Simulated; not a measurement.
Hf2F2N:
```xyz
5
Lattice="3.2658 0.0000 0.0000 -1.6329 2.8283 0.0000 0.0000 0.0000 36.0000" Properties=species:S:1:pos:R:3 pbc="T T F"
F      0.0000     1.8855    15.5148
Hf     1.6329     0.9428    16.8559
N      0.0000     0.0000    18.0000
Hf     0.0000     1.8855    19.1441
F      1.6329     0.9428    20.4852
```
The layer is periodic in x and y and isolated along z.

Relaxed with PBE.

Task: All from PBE in a plane-wave PAW code, unless another level is named. Give the highest zone-centre frequency.

Result: 18.51 THz.

Task: And the dynamical stability at Γ?

Result: no clearly imaginary mode.

Space group P-3m1 (M2XT2 MXene (fcc sites)-type). The layer was typed in or built on a layer type; whether it exists free-standing was not checked. The cell was relaxed with PBE under the symmetry of its start. The workflow began spin-polarised and lost its moments. As this level gives no gap, phonon frequencies hold no LO–TO term and depend on the k-mesh and smearing (Fermi–Dirac, 0.1 eV here). Scalar-relativistic: spin–orbit coupling is off unless named, which matters more the heavier the elements.

Potentials: the later of the program's two PAW sets.
